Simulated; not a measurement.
Values for one crystal, relaxed and computed with plane-wave PAW PBE; other levels are named.

* **Volume per atom**: 22.71 Å³
* **Band gap**: 2.03 eV (indirect)
* **Hole effective mass with spin–orbit coupling, band 2 of 2 at the edge**: 0.21 along [100], 0.16 along [110], 0.15 along [111] (mₑ)
* **Electronic dielectric constant ε∞ (DFPT)**: 7.41
* **Electron effective mass**: 0.26, 0.26, 1.9 mₑ (principal values)
* **Zone-centre stability**: no imaginary mode at Γ
* **Static dielectric constant ε0 (ions relaxed, cell fixed)**: 8.57

### Question
Which compound is it?
(A) YN, rock salt
(B) CuI, zinc blende
(C) MgO, rock salt
(D) BeTe, zinc blende

### Answer
D, BeTe, zinc blende

Space group F-43m (zinc blende). The PBE relaxation kept the symmetry of its start. The volume moved by 30 % from the start of the relaxation. Scalar-relativistic: spin–orbit coupling is off unless named, which matters more the heavier the elements.

Potentials: the later of the program's two PAW sets.
